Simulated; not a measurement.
AlIr (CsCl type)

```xyz
4
Lattice="5.9381 0.0000 0.0000 0.0000 2.9691 0.0000 0.0000 0.0000 2.9691" Properties=species:S:1:pos:R:3 pbc="T T T"
Al     0.0000     0.0000     0.0000
Al     2.9691     0.0000     0.0000
Ir     1.4845     1.4845     1.4845
Ir     4.4536     1.4845     1.4845
```

A phonon eigenvector at X = (0.5, 0.0, 0.0) is frozen into this cell: atom i moves by Q times the vector below, so Q is the largest atomic displacement, in Å. The cell is held. It is one choice among 2 degenerate patterns. (q is in reciprocal vectors of the primitive cell; the cell shown is doubled to hold the pattern.)

```csv
atom,x,y,z
Ir3,0.000,0.000,1.000
Ir4,0.000,0.000,-1.000
```

Atoms not listed stay in place.

Calculation: LDA (plane waves to 420 eV, PAW, scalar-relativistic). k mesh 8×16×16 (Γ-centred), Fermi-Dirac smearing 0.05 eV. Energies are smeared free energies. With partly filled bands, energies and forces of such displacements shift with the k mesh and the smearing. AlIr is run without spin polarisation. AlIr was relaxed with its symmetry unable to fall. Spin-orbit coupling is left out, though Ir is heavy. This structure of AlIr comes from the Materials Project and wasn't matched to a measured cell, so whether it has been observed is unchecked. ΔE is measured from the undisplaced structure. The last digit holds for this mesh only.

```csv
Q (Å),ΔE (meV/cell)
-0.2800,withheld
-0.2333,476.6
-0.1867,305.5
-0.1400,172.4
-0.0933,76.7
-0.0467,19.2
0.0000,0.0
0.0467,19.2
0.0933,76.7
0.1400,172.4
0.1867,305.5
0.2333,476.6
0.2800,withheld
```

**Question.** Fit an even polynomial form (powers 2, 4, 6) to the given rows and predict ΔE at Q = 0.2800.

**Answer.** Least squares on the 11 given rows: ΔE = (8847)·Q² + (-3520)·Q⁴ + (34040)·Q⁶, in meV/cell with Q in Å; root-mean-square residual 0.06 meV/cell. At 0.2800 the fit gives 688.4 meV/cell; the calculation gives 687.2 meV/cell, so the extrapolation is off by 1.2 (+0.2 %). The quadratic term alone would give 693.6 meV/cell.

(A displaced cell: forces are minus the slopes of the energy, force constants its curvatures, and phonons follow from these.)
